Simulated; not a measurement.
In plane-wave PAW PBEsol, InSb in the wurtzite structure (P6_3mc) relaxes to a = 4.597 Å, c = 7.566 Å. In has 4 nearest neighbours from 2.82 Å (tetrahedral); Sb has 4 nearest neighbours from 2.82 Å (tetrahedral). Its formation energy from the elements is -0.067 eV/atom, with no fitted shifts.

Electronic character: no gap, with almost no states at the Fermi level (zero-gap or semimetallic). The screened hybrid HSE06 puts the gap at 0.40 eV (a hybrid on a coarse mesh can open a false gap in a semimetal). Gap from PBEsol with spin–orbit coupling: none (metallic).

An equation-of-state fit gives a bulk modulus of 42.5 GPa. The highest mode at Γ lies at 175 cm⁻¹.

The start of the workflow was typed in or built on a structure type; neither database checked (COD, Materials Project) lists it. It is not the phase usual at ambient conditions (space group No. 216). The cell was relaxed with PBEsol under the symmetry of its start; of distortions, only those at the zone centre were tested. As this level gives no gap, phonon frequencies hold no LO–TO term and depend on the k-mesh and smearing (Fermi–Dirac, 0.1 eV here). The references are the lowest solids computed at this level, not always the standard phases. Spin–orbit coupling is left out wherever it is not named.

Potentials: the earlier of the program's two PAW sets. The files were generated under PBE; for other functionals the program regenerates the frozen cores, and for LDA and PBEsol the local potential too.
